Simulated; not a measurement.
YAs (rock salt, Fm-3m) at seven volumes, DFT-PBE with PAW potentials, scaled uniformly. One row is withheld.

| V (Å³/atom) | P (GPa) |
|---|---|
| 22.486 | 8.64 |
| 23.227 | 5.31 |
| 23.968 | 2.45 |
| 24.709 | 0.00 |
| 25.451 | -2.12 |
| 26.192 | -3.95 |
| 26.933 | ? |

Fit the shown pressures and predict the withheld one.

P = (3/2)B₀(x^(7/2) − x^(5/2))[1 + (3/4)(B′ − 4)(x − 1)] with x = (V₀/V)^(2/3). Least squares on the six rows gives V₀ = 24.708 Å³/atom, B₀ = 76.0 GPa, B′ = 3.98. At V = 26.933, x = 0.9441 and P = -5.52 GPa. The run itself gave -5.51 GPa.

The workflow started from an entry of the Crystallography Open Database (COD). Whether it is the stable phase at ambient conditions was not checked. The PBE relaxation kept the symmetry of its start; whether a distortion lowers the energy is not shown. The run is not spin-polarised.

Potentials: the later of the program's two PAW sets.
